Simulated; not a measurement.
## Settings compared: Be2CuBr2O2

The command:

```bash
dft run input.yaml --threads 1 --pin off --max-ram 2560MiB --backend cpu --events-out ev --progress --plain --runs-dir out
```

Input:

```yaml
crystal:
  lattice:
    - [0.0, 3.52485, 0.0]
    - [3.52485, 0.0, 0.0]
    - [1.762425, 1.762425, -7.852001]
  atoms:
    - { symbol: Cu, position: [0.0, 0.0, 0.0] }
    - { symbol: O, position: [0.5, 0.0, 0.0] }
    - { symbol: O, position: [0.0, 0.5, 0.0] }
    - { symbol: Be, position: [0.4097, 0.4097, 0.1806] }
    - { symbol: Be, position: [0.5903, 0.5903, 0.8194] }
    - { symbol: Br, position: [0.1707, 0.1707, 0.6586] }
    - { symbol: Br, position: [0.8293, 0.8293, 0.3414] }
  symmetry: { tolerance: 0.0003 }
kpoints:
  mp_grid: { grid: [5, 5, 5], shift: [0, 0, 0] }
magnetization:
  spin_polarized: false
scf:
  occupations: { method: fermi_dirac }
hamiltonian:
  pseudopotentials: { kind: paw }
  xc: pbe
basis:
  ecutwfc: 420
output:
  forces: true
  stress: true
  eigenvalues: true
relax:
  max_steps: 40
  cell: {}
```

Origin of the cell: a known structure type with other elements, at an estimated volume, so it need not be a known compound.

The smearing width isn't typed, so it takes its default of 0.1 eV.

Output of this run (shortened):

```
Pseudopotentials: kind: paw
Pseudopotential: Cu, paw, valence charge 19, recommended cutoff 420 eV (normal), Cu.paw
Pseudopotential: O, paw, valence charge 6, recommended cutoff 420 eV (normal), O.paw
Pseudopotential: Be, paw, valence charge 2, recommended cutoff 420 eV (normal), Be.paw
Pseudopotential: Br, paw, valence charge 7, recommended cutoff 420 eV (normal), Br.paw
Functional definition: PBE
  exchange = pbe_x(kappa = kappa, mu = beta*pi^2/3)
  correlation = pbe_c(beta = beta)
Crystal: 7 atoms, lattice volume = 97.558 Å³
Basis set: ecut = 420 eV, 1883 PW (Γ), exchange–correlation on 48×48×120 points (8 copies of the dense FFT grid, shifted against one another)
Bands: 32, of which v1, the nominal top of the filled ones, is band 25 counted from 1 (24 counted from 0)
Symmetry: 16 space group operations
[… 10 lines left out …]
Initial density: superposition of atomic densities (neutral atoms: chi_scale 0, normalization atom), corrected by the library's trained network
Functional: x = pbe(κ = 0.804, μ = 0.219515), c = pbe(β = 0.066725)
SCF iter   1: F=—  HF=-13508.409426 eV  Δρ=6.27e-3  dr2=5.34e-2
SCF iter   2: F=—  HF=-13508.405389 eV  Δρ=2.26e-3  dr2=1.06e-2
SCF iter   3: F=—  HF=-13508.404130 eV  Δρ=1.37e-3  dr2=4.47e-3
SCF iter   4: F=—  HF=-13508.403645 eV  Δρ=4.28e-4  dr2=2.83e-4
SCF iter   5: F=—  HF=-13508.403609 eV  Δρ=2.06e-4  dr2=1.29e-4
SCF iter   6: F=—  HF=-13508.403595 eV  Δρ=8.46e-5  dr2=1.60e-5
SCF iter   7: F=—  HF=-13508.403516 eV  Δρ=3.18e-5  dr2=4.54e-6
SCF iter   8: F=—  HF=-13508.403515 eV  Δρ=1.09e-5  dr2=4.48e-7
SCF iter   9: F=-13508.403515 eV  HF=-13508.403515 eV  Δρ=3.00e-6  dr2=2.59e-8
relax step   1: F+E_penalty+E_count = -13508.403515 eV  Δ(F+E_penalty+E_count) = +0.000e0 eV  max|allowed force component| = 1.373e0 eV/Å  Δτ_max = 0.0000 Å  P = +7.791 GPa  Ω = 97.558 Å³  (9 […]
relax step   2: F+E_penalty+E_count = -13509.003728 eV  Δ(F+E_penalty+E_count) = -6.002e-1 eV  max|allowed force component| = 6.879e-1 eV/Å  Δτ_max = 0.1946 Å  P = +3.432 GPa  Ω = 103.717 Å³ […]
relax step   3: F+E_penalty+E_count = -13509.143004 eV  Δ(F+E_penalty+E_count) = -1.393e-1 eV  max|allowed force component| = 4.782e-1 eV/Å  Δτ_max = 0.1618 Å  P = +0.427 GPa  Ω = 111.826 Å³ […]
relax step   4: F+E_penalty+E_count = -13509.118552 eV  Δ(F+E_penalty+E_count) = +2.445e-2 eV  max|allowed force component| = 7.717e-1 eV/Å  Δτ_max = 0.1099 Å  P = +0.352 GPa  Ω = 112.358 Å³ […]
relax step   5: F+E_penalty+E_count = -13509.174398 eV  Δ(F+E_penalty+E_count) = -3.139e-2 eV  max|allowed force component| = 8.022e-3 eV/Å  Δτ_max = 0.0544 Å  P = -0.003 GPa  Ω = 113.052 Å³ […]
[… 7 lines left out …]
relax step  13: F+E_penalty+E_count = -13509.252489 eV  Δ(F+E_penalty+E_count) = +1.771e-3 eV  max|allowed force component| = 3.431e-3 eV/Å  Δτ_max = 0.0258 Å  P = +0.017 GPa  Ω = 122.113 Å³ […]
relax step  14: F+E_penalty+E_count = -13509.258248 eV  Δ(F+E_penalty+E_count) = -5.758e-3 eV  max|allowed force component| = 3.207e-3 eV/Å  Δτ_max = 0.0000 Å  P = +0.035 GPa  Ω = 122.113 Å³  stress off target by 1.20e-1 GPa […]
relax step  15: F+E_penalty+E_count = -13509.256880 eV  Δ(F+E_penalty+E_count) = +1.368e-3 eV  max|allowed force component| = 4.974e-3 eV/Å  Δτ_max = 0.0217 Å  P = +0.013 GPa  Ω = 123.306 Å³ […]
relax step  16: F+E_penalty+E_count = -13509.256222 eV  Δ(F+E_penalty+E_count) = +6.580e-4 eV  max|allowed force component| = 1.837e-3 eV/Å  Δτ_max = 0.0082 Å  P = +0.006 GPa  Ω = 123.740 Å³ […]
relax step  17: F+E_penalty+E_count = -13509.258924 eV  Δ(F+E_penalty+E_count) = -2.702e-3 eV  max|allowed force component| = 1.718e-3 eV/Å  Δτ_max = 0.0000 Å  P = +0.013 GPa  Ω = 123.740 Å³  stress off target by 4.98e-2 GPa […]
SCF 17 converged in 7 iterations: F = -13509.258924 eV  dr2 = 5.94e-11
basis re-selected at this cell: Δ(F+E_penalty+E_count) = -2.702e-3 eV, ΔP = +0.007 GPa vs the last step (what re-selecting the basis moved, of the pressure what is left beyond the Pulay corre […]
SCF converged after 7 iterations
Free energy (F): -13509.258924 eV
Harris-Foulkes:  -13509.258924 eV  (|F-HF|=5.57e-10)
Internal energy: -13509.227557 eV  (E = F + TS)
E sigma→0 (E₀):  -13509.243241 eV
Entropy (-TS):   -0.031366 eV (-4.481 meV/atom)
Fermi energy:    4.791105 eV
--- Per-component energies (eV) ---
  E_band       = -674.079336
  E_kinetic    = 944.084557
  E_local      = -12429.353943  (includes V_loc(G=0)·N_el)
  E_nonlocal   = 635.702531
  E_hartree    = 5632.638771
  E_xc         = -799.759050
  E_vxc        = -545.345769  (∫ρ·V_xc dr)
  E_paw        = -6588.627638  (= ΣΔE_a)
  E_vpaw       = -544.448789  (= ΣTr[D̂ρ^β])
  E_aug_tail   = 0.004929  (compensation charges beyond the density's cutoff)
  E_ewald      = -903.917715
  E_smearing   = -0.031366  (= −TS)
  Σ components = -13509.258924   (vs F -13509.258924, Δ=0.00e0)
--- Forces (eV/Å), atoms counted from 1 ---
  atom   1  Cu     0.000000     0.000000     0.000000
  atom   2  O     -0.000000     0.000000     0.000000
  atom   3  O      0.000000     0.000000     0.000000
  atom   4  Be     0.000000     0.000000     0.000483
  atom   5  Be     0.000000     0.000000    -0.000483
  atom   6  Br     0.000000     0.000000     0.001718
  atom   7  Br     0.000000     0.000000    -0.001718
  max |Σ_I F_I| component: 2.17e-19 eV/Å
--- Stress (GPa, compression-positive) ---
       -0.005074       0.000000       0.000000
        0.000000      -0.005074       0.000000
        0.000000       0.000000       0.049781
  P = ⅓ Tr σ = 0.0132 GPa (0.132 kbar)
--- Relaxed structure (13 steps of the walk, 12 accepted, 4 SCFs on fresh bases) ---
  F+E_penalty+E_count = -13509.258924 eV   max|allowed force component| = 1.718e-3 eV/Å   (the final SCF, on the basis selected at the relaxed cell)
  cell:  # Å, volume = 123.7396 Å³
    - [0.0, 3.651649, 0.0]
    - [3.651649, 0.0, 0.0]
    - [1.825825, 1.825825, -9.279632]
  atoms:
    - { symbol: Cu, position: [0.0, 0.0, 0.0] }
    - { symbol: O, position: [0.500000, 0.0, 0.0] }
    - { symbol: O, position: [0.0, 0.500000, 0.0] }
    - { symbol: Be, position: [0.437623, 0.437623, 0.124755] }
    - { symbol: Be, position: [0.562377, 0.562377, 0.875245] }
    - { symbol: Br, position: [0.146351, 0.146351, 0.707298] }
    - { symbol: Br, position: [0.853649, 0.853649, 0.292702] }
```

The same input was run again with these changes:

1. `hamiltonian.dispersion` default → d3bjatm; `scf.occupations.method` fermi_dirac → tetrahedron_uncorrected
2. `scf.initial_density.chi_scale` default → 0.3
3. `scf.algorithm` default → direct_min; `magnetization` { spin_polarized: false } → { spin_polarized: true } (starts: small); typed moments: Cu1 0.2, O2 0.2, O3 0.2, Be4 0.2, Be5 0.2, Br6 0.2, Br7 0.2
4. `scf.occupations` { method: fermi_dirac } → { method: fixed }; `scf.max_iter` default → 100

```
 run            end  SCF iterations  volume (Å³/atom)  max force component (eV/Å)  moment (μB)  ΔE(σ→0) (meV/atom)
base      converged             124             17.68                       0.002            –                   0
   1      converged              95             15.75                       0.004            –                   –
   2      converged             133             17.68                       0.001            –                0.00
   3      converged             135             17.68                       0.001         0.00                0.00
   4  input refused               0                 –                           –            –                   –
```

Energies are compared only where functional, datasets, charge and starting cell are the same.

Caveats of the base run: no dispersion correction, so spacings can come out too large where layers or molecules are weakly bound; no moments, though an odd count or open d shells may carry them; the k mesh is coarse if the cell is a metal; the relaxation held the start's symmetry, so the end may be a saddle point.

Run 1: forces and stress under tetrahedra may miss the slope of the energy.
Run 3: a starting moment was lost.

The base run took 68 s on 1 thread of Intel(R) Xeon(R) Platinum 8375C CPU @ 2.90GHz (Ice Lake), with other jobs on the host, peak memory 0.45 GiB, from the program's own first density.
